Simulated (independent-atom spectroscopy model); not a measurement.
X-ray reflectivity of C / InP

Calculated: specular X-ray reflectivity by Parratt recursion with Névot-Croce roughness and Henke factors; no beam divergence or background; θ is the grazing angle of incidence, not 2θ. Photon energy 6930.3 eV; layers from the top.

| layer | density (g/cm³) | thickness (nm) | roughness of its top (nm) |
| --- | --- | --- | --- |
| C | 2.12 | 4.73 | 0.66 |
| InP | 4.81 | substrate | 0.8 |

| θ (°) | log₁₀ R |
| --- | --- |
| 0.1 | -0.01 |
| 0.15 | -0.02 |
| 0.2 | -0.03 |
| 0.25 | -0.05 |
| 0.3 | -0.11 |
| 0.35 | -0.45 |
| 0.4 | -1.18 |
| 0.45 | -1.76 |
| 0.5 | -2.32 |
| 0.55 | -2.94 |
| 0.6 | -3.78 |
| 0.65 | -4.32 |
| 0.7 | -3.76 |
| 0.75 | -3.48 |
| 0.8 | -3.36 |
| 0.85 | -3.31 |
| 0.9 | -3.31 |
| 0.95 | -3.34 |
| 1 | -3.39 |
| 1.05 | -3.47 |
| 1.1 | -3.56 |
| 1.15 | -3.68 |
| 1.2 | -3.80 |
| 1.25 | -3.95 |
| 1.3 | -4.11 |
| 1.35 | -4.30 |
| 1.4 | -4.51 |
| 1.45 | -4.76 |
| 1.5 | -5.04 |
| 1.55 | -5.38 |
| 1.6 | -5.80 |
| 1.65 | -6.23 |
| 1.7 | -6.34 |
| 1.75 | -6.13 |
| 1.8 | -5.94 |
| 1.85 | -5.82 |
| 1.9 | -5.75 |
| 1.95 | -5.73 |
| 2 | -5.74 |
| 2.05 | -5.78 |
| 2.1 | -5.84 |
| 2.15 | -5.92 |
| 2.2 | -6.02 |
| 2.25 | -6.13 |
| 2.3 | -6.26 |
| 2.35 | -6.41 |
| 2.4 | -6.58 |
| 2.45 | -6.76 |
| 2.5 | -6.95 |
| 2.55 | -7.16 |

The reflectivity stays below one half from 0.35° on. Away from its ends the grid shows 2 minima deeper than 0.02 in log₁₀ R, and log₁₀ R is -7.2 at 2.55°.
